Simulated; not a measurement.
MgBr2 built on the fluorite prototype, relaxed with r2SCAN, was run under altered settings. All numbers are computed, without spin polarisation but where a row says otherwise.

```
Mg Br
1.0
     0.00000    3.40130    3.40130
     3.40130    0.00000    3.40130
     3.40130    3.40130    0.00000
Mg Br
1 2
Direct
  0.00000 0.00000 0.00000
  0.25000 0.25000 0.25000
  0.75000 0.75000 0.75000
```

The base run's other keys:
```yaml
kpoints:
  mp_grid: { grid: [4, 4, 4] }
hamiltonian:
  xc: r2scan
scf:
  occupations: { method: fixed }
  n_extra_bands: 4
```

It takes 6 iterations with 1989 plane waves at 500 eV and 8 k points, and leaves a mean stress of 0.00 GPa. The gap over this mesh is 2.593 eV.

Outcomes, with energy and stress as changes against the base:
```tsv
setting	outcome	ΔF (meV/atom)	Δ mean stress (GPa)	gap on the mesh (eV)	iterations
accuracy: low	converged	0.0	0.00	2.593	6
scf.n_extra_bands: 5000	refused	–	–	–	–
basis.ecutrho_ratio: 2	converged, warned	+0.1	0.00	2.593	6
scf.occupations: cold 0.05	converged	0.0	0.00	2.593	6
kpoints.mp_grid.grid: [5, 5, 5]	converged	-0.3	0.00	2.692	6
hamiltonian.pseudopotentials: ultrasoft	refused	–	–	–	–
hamiltonian.dispersion: d4	converged	-87	-0.51	2.593	6
magnetization.initial_magnetization: 6.0	refused	–	–	–	–
kpoints.mp_grid.shift: [0.5, 0.5, 0.5]	converged, warned	-0.6	-0.01	3.319	6
scf.max_iter: 2	not converged	–	–	–	2
hamiltonian.xc: pbesol (cutoff then 420 eV)	converged	–	-1.05	1.687	6
hamiltonian.xc: lda (cutoff then 420 eV)	converged	–	-2.56	1.508	6
```
A dash marks a value that wasn't obtained or can't be compared. Stress is positive in compression. 

- scf.n_extra_bands: 5000. The input is refused before any iteration. Error: inconsistent input (scf.n_extra_bands, basis.ecutwfc, kpoints): n_bands = 5012 exceeds the smallest per-k basis n_pw = 1984 (k-point 7, counted from 0 among those solved) — raise basis.ecutwfc or lower scf.n_extra_bands
- basis.ecutrho_ratio: 2. Energy, stress and gap stay within 1 meV an atom, 0.1 GPa and 0.005 eV of the base. The result hardly depends on this setting here. Warned: cutoff below recommended.
- hamiltonian.pseudopotentials: ultrasoft. The program doesn't start. Error: YAML parse error: line 14 column 29: unknown variant `uspp`, expected one of nc, nc_fr, paw, paw_fr, all_electron
- hamiltonian.dispersion: d4. The free energy moves by -87 meV an atom, the mean stress by -0.51 GPa and the gap on the mesh by 0.000 eV (to 2.593). A pairwise correction adds to energy, forces and stress and leaves the bands alone.
- magnetization.initial_magnetization: 6.0. The input is refused before any iteration. Error: inconsistent input (scf.occupations.method, magnetization): a σ = 0 step fill (method: fixed, or a smearing width below the step floor) with no hard lock on the total moment puts the same N_el/2 bands in each spin channel, which gives a total moment of zero, but the starting moments sum to +6.0000 μB […]
- kpoints.mp_grid.shift: [0.5, 0.5, 0.5]. The free energy moves by -0.6 meV an atom, the mean stress by -0.01 GPa and the gap on the mesh by +0.725 eV (to 3.319). The mesh breaks the crystal's symmetry, so the stress, and any force that symmetry no longer fixes, lose it too. The gap changes mostly because other points are sampled; a mesh that misses a band edge overestimates it. Warned: symmetry narrowed by mesh.
- scf.max_iter: 2. The calculation stopped without meeting its thresholds. It stopped after 2 iterations; the base needs 6. Nothing that it printed is a property of the solid. Error: did not converge after 2 iterations: dr2 = 2.54e-3 (threshold 1.00e-7), under the density mixer `msr1`, which `scf.mixing.algorithm: auto` chose by the deck's other keys (type `scf.mixing.algorithm: msr1` to keep it) […]
- hamiltonian.xc: pbesol. The cutoff follows the functional, from 500 to 420 eV. The mean stress moves by -1.05 GPa and the gap on the mesh by -0.907 eV (to 1.687). It's another functional on the same cell, so totals aren't comparable.
- hamiltonian.xc: lda. The cutoff follows the functional, from 500 to 420 eV. The mean stress moves by -2.56 GPa and the gap on the mesh by -1.086 eV (to 1.508). It's another functional on the same cell, so totals aren't comparable.

Within 1 meV an atom, 0.1 GPa and 0.005 eV of the base stay: accuracy: low; basis.ecutrho_ratio: 2; scf.occupations: cold 0.05.

The runs are scalar-relativistic, without spin-orbit coupling.

Timing: 10 of the runs behind this (inputs of 3 atoms; 1 unconverged or failed) lasted 0.43 to 1.4 s of wall time each (median 1 s), on 4 threads (processor not recorded). For example: r2SCAN single point, 1 s. Launch command: `dft run input.yaml --threads 4 --pin off --max-ram 3686MiB --backend cpu --events-out ev --progress --plain --runs-dir out`. The program was a development build.
